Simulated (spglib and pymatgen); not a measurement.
# PtSe₂: a form to analyse

An unreduced description of a crystal follows.

```yaml
crystal:
  lattice:
    - [-2.54064, -0.13580, -2.71019]
    - [1.70577, 3.20707, 0.78960]
    - [4.17500, -1.27269, -3.85004]
  atoms:
    - { symbol: Pt, position: [0.45170, 0.39622, 0.45788] }
    - { symbol: Se, position: [0.78503, 0.06288, 0.68327] }
    - { symbol: Se, position: [0.11837, 0.72955, 0.23249] }
```

Q: What is the symmetry of this crystal? Give space group, standard cell and sites.

A: Trigonal, point group -3m, Pearson symbol hP3, CdI2 type structure; the primitive cell holds 3 atoms. Sites, in one of the equivalent choices of origin:

Space group P-3m1 (No. 164); a = b = 3.717 Å, c = 5.820 Å, α = β = 90.00°, γ = 120.00°

| atom | site | symmetry | x | y | z |
|---|---|---|---|---|---|
| Pt | 1a | -3m. | 0.0000 | 0.0000 | 0.0000 |
| Se | 2d | 3m. | 0.3333 | 0.6667 | 0.2254 |

The structure is the DFT-relaxed one (GGA, GGA+U or r2SCAN) of Materials Project entry mp-1115. Analysis: spglib and pymatgen, 0.01 Å.
